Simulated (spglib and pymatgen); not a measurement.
# Pb in P6₃/mmc

Space group P6₃/mmc (No. 194); a = b = 3.472 Å, c = 5.997 Å, α = β = 90.00°, γ = 120.00°

| atom | site | symmetry | x | y | z |
|---|---|---|---|---|---|
| Pb | 2c | -6m2 | 0.3333 | 0.6667 | 0.2500 |

Task: Generate every atomic position in the conventional cell.

Result: 2 atoms, in fractional coordinates:

```
atom       x       y       z
----  ------  ------  ------
Pb    0.3333  0.6667  0.2500
Pb    0.6667  0.3333  0.7500
```

Coordinates from mp-20745 of the Materials Project (computed, not measured). (spglib and pymatgen; tolerance 0.01 Å.)
